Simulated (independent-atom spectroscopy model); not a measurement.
**ZrMnSi: X-ray fluorescence**

Material: ZrMnSi, density 5.905 g/cm³ (from a DFT-relaxed cell). Calculated with the Sherman equation for a thick sample under monochromatic light: primary fluorescence only, ideal detector. Only a fixed set of main lines is modelled (Kα, Kβ; from Sc Lℓ, Lη, Lα, Lβ1-4,6,15, Lγ1-3; from Gd Mα and Mβ, which are rough), and Siegbahn partners within 80 eV are merged at their weighted mean. Lines under 1 keV or 0.3 % are left out.

Conditions: 59.54 keV photons, incidence 45°, take-off 45° from the surface.

```
energy (keV)  assignment  relative intensity  depth (μm)
       5.895    Mn Kα1,2                 1.4         5.6
      15.691      Zr Kα2                51.5          41
      15.775      Zr Kα1               100.0          41
      17.662    Zr Kβ1,3                33.0          55
      17.969      Zr Kβ2                 4.9          57
```

The depth is the 1/e sampling depth of each line in this geometry.

Q: How do the shares of the listed intensity compare with the atomic fractions?

A: Zr: 99.2 % of the intensity, 33.3 % of the atoms; Mn: 0.8 % of the intensity, 33.3 % of the atoms. Excitation, fluorescence yield and absorption in the matrix differ from line to line. No peak is listed for Si (not excited, outside the range or under the cut).
